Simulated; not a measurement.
Starting cell, LaN (rock salt):

```yaml
crystal:
  lattice:
    - [0.00000, 5.31045, 5.31045]
    - [2.65522, 0.00000, 2.65522]
    - [2.65522, 2.65522, 0.00000]
  atoms:
    - { symbol: La, position: [0.25000, 0.50000, 0.50000] }
    - { symbol: La, position: [0.75000, 0.50000, 0.50000] }
    - { symbol: N, position: [0.00000, 0.00000, 0.00000] }
    - { symbol: N, position: [0.50000, 0.00000, 0.00000] }
```

A phonon eigenvector at L = (0.5, 0.0, 0.0) is frozen into this cell: atom i moves by Q times the vector below, so Q is the largest atomic displacement, in Å. The cell is held. It is one choice among 2 degenerate patterns. (q is in reciprocal vectors of the primitive cell; the cell shown is doubled to hold the pattern.)

```
atom       x       y       z
----  ------  ------  ------
La1    0.285  -0.520   0.805
La2   -0.285   0.520  -0.805
```

Atoms not listed stay in place.

All values below come from PBE (plane waves to 420 eV, PAW, scalar-relativistic). k mesh 15×15×15 (Γ-centred), Fermi-Dirac smearing 0.05 eV. E stands for the smeared free energy. With partly filled bands, energies and forces of such displacements shift with the k mesh and the smearing. At this level the bands of LaN touch or barely overlap. LaN is run without spin polarisation. LaN was relaxed with its symmetry unable to fall, and this structure is a saddle at this level: it has imaginary phonons at Γ and X, though none at L. The relaxation of LaN began in P3_121 and ended in this group. The zero of ΔE is the undisplaced structure. The last digit holds for this mesh only.

| Q (Å) | ΔE (meV/cell) |
|---|---|
| -0.2800 | 233.9 |
| -0.2333 | 162.6 |
| -0.1867 | 104.3 |
| -0.1400 | 58.8 |
| -0.0933 | withheld |
| -0.0467 | 6.5 |
| 0.0000 | 0.0 |
| 0.0467 | 6.5 |
| 0.0933 | withheld |
| 0.1400 | 58.8 |
| 0.1867 | 104.3 |
| 0.2333 | 162.6 |
| 0.2800 | 233.9 |

Problem. Fit an even polynomial form (powers 2, 4) to the given rows and predict ΔE at Q = 0.0933.

Solution. Least squares on the 11 given rows: ΔE = (3000)·Q² + (-217.0)·Q⁴, in meV/cell with Q in Å; root-mean-square residual 0.05 meV/cell. At 0.0933 the fit gives 26.1 meV/cell; the calculation gives 26.1 meV/cell, the same to the digits shown. The quadratic term alone would give 26.1 meV/cell.

(A displaced cell: forces are minus the slopes of the energy, force constants its curvatures, and phonons follow from these.)
